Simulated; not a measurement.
Mo2NO2:
```
CELL_PARAMETERS angstrom
      2.81265     0.00000     0.00000
     -1.40632     2.43582     0.00000
      0.00000     0.00000    37.00000
ATOMIC_POSITIONS crystal
  O  0.33333 0.66667 0.42760
  Mo 0.66667 0.33333 0.46080
  N  0.00000 0.00000 0.50407
  Mo 0.33333 0.66667 0.53973
  O  0.00000 0.00000 0.57240
```
Free-standing layer in the xy plane with vacuum along z and no interaction between images.

Relaxed with r²SCAN+D4.

### Question
All from plane-wave PAW r²SCAN+D4, unless another level is named. Give the electronic character.

### Answer
metallic.

### Question
Give the gap with spin–orbit coupling.

### Answer
none.

### Question
Next, the work function?

### Answer
6.34 from the upper, 7.42 eV from the lower vacuum level.

Space group P3m1 (M2XT2 MXene (mixed sites)-type). The layer was typed in or built on a layer type; whether it exists free-standing was not checked. The r²SCAN+D4 relaxation kept the symmetry of its start; its stability against distortions is not shown here. The workflow began spin-polarised and lost its moments. No Hubbard U is applied. Scalar-relativistic: spin–orbit coupling is off unless named, which matters more the heavier the elements.

Potentials: the later of the program's two PAW sets.
